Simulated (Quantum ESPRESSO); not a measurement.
## How field gradients follow strain in K$_{2}$TiF$_{6}$ (P-3m1)

```yaml
crystal:
  lattice:
    - [5.68506, 0.00000, 0.00000]
    - [-2.84253, 4.92341, 0.00000]
    - [0.00000, 0.00000, 4.59016]
  atoms:
    - { symbol: K, position: [0.33333, 0.66667, 0.70083] }
    - { symbol: K, position: [0.66667, 0.33333, 0.29917] }
    - { symbol: Ti, position: [0.00000, 0.00000, 0.00000] }
    - { symbol: F, position: [0.31815, 0.15907, 0.77208] }
    - { symbol: F, position: [0.68185, 0.84093, 0.22792] }
    - { symbol: F, position: [0.84093, 0.15907, 0.77208] }
    - { symbol: F, position: [0.15907, 0.84093, 0.22792] }
    - { symbol: F, position: [0.84093, 0.68185, 0.77208] }
    - { symbol: F, position: [0.15907, 0.31815, 0.22792] }
```
The cell was made here from a computed Materials Project entry: atoms relaxed in the unchanged cell (PBE without dispersion, pw.x of a modified build of Quantum ESPRESSO, symmetry kept). The parent is K2TiF6 in P-3m1; whether this form has been observed was not checked. Stability against distortions was not tested. The run has no spin polarisation.

The last row's change in full: strained by +2 % along the unique axis and by -1 % across it, atoms relaxed (PBE, pw.x of Quantum ESPRESSO); the other rows go along the same path.

Method: field gradients by a PBE PAW density (pw.x of Quantum ESPRESSO, JTH datasets) with the all-electron reconstruction of Petrilli and co-workers, 22.5 Ha, k-mesh 5×5×5 through Γ. Values are those of the named site's first atom. Cores are frozen. Against all-electron runs on small test molecules, this scheme's |Vzz| missed by +10 % on K, −6 to +4 % (−29 % in KF) on F. Ti had no test against all-electron runs. The structure is static (0 K, no zero-point motion).

```tsv
axial strain (%)	Vzz K (a.u.)	Vzz Ti (a.u.)	Vzz F (a.u.)
-2	-0.040	0.198	0.458
0	-0.023	0.152	0.449
+2	-0.003	0.102	0.443
```

As single numbers, gradients under 0.02 a.u. lie near what cutoff and mesh leave (some 0.003 a.u. in our sweeps); these rows share cutoff and mesh counts, so their differences are steadier.
